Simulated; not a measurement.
Stress against strain in BePd

```
CELL_PARAMETERS angstrom
2.81300 0.00000 0.00000
0.00000 2.81300 0.00000
0.00000 0.00000 2.81300
ATOMIC_POSITIONS crystal
Be 0.00000 0.00000 0.00000
Pd 0.50000 0.50000 0.50000
```

Atoms are numbered in the order listed.

The geometry is COD entry 9008808, unchecked; take it as a test cell.

Spin polarisation is left out, and whether a magnetic state lies lower isn't shown here.

Level of theory: DFT, LDA, all-electron LAPW, scalar-relativistic.

Settings: a Γ-centred 12×12×12 k mesh, Fermi–Dirac smearing of 0.08 eV, basis error target 1 meV/atom, no spin polarisation.

The strain is applied along the Cartesian axes of the cell as listed (the other components stay zero). Fractional coordinates are held (clamped ions).

σ is the change of stress from the unstrained cell, whose pressure is -7.99 GPa (positive in compression); in σ tension is positive, so slopes are stress–strain coefficients at that pressure. In a metal the k mesh adds noise.

Only quantities that a quadratic follows smoothly over the whole series are listed; rougher ones are left out.

| εxx = εyy | σzz (GPa) | σxx (GPa) |
| --- | --- | --- |
| -0.0200 | -6.74 | -7.85 |
| -0.0100 | -3.24 | -3.68 |
| 0.0000 | 0.00 | 0.00 |
| 0.0200 | 5.33 | 6.32 |

**Question.** Fit the series and read off the stiffness at zero strain.

**Answer.** Least-squares fits y = p0 + p1 x + p2 x² to the rows give σzz (GPa): p1 = 302, p2 = -1700; σxx (GPa): p1 = 354, p2 = -2000. So 2 C12 = 302 GPa and C11 + C12 = 354 GPa.

**Question.** One run, at εxx = εyy = 0.0100, is withheld. Predict its row.

**Answer.** The fits give 2.83, 3.37; the run gave 2.90, 3.30.

Run times: 5 timed runs behind this (inputs of 2 atoms) took 16 to 18 s of wall time each (median 17 s), on one thread of Arm Neoverse V1 or Intel Xeon 6975P-C (Granite Rapids). Launch command: `dft run input.yaml --threads 1 --pin off --max-ram 3072MiB --backend cpu --events-out ev --progress --plain --runs-dir out`. The hosts were shared with other jobs. The program was a development build.
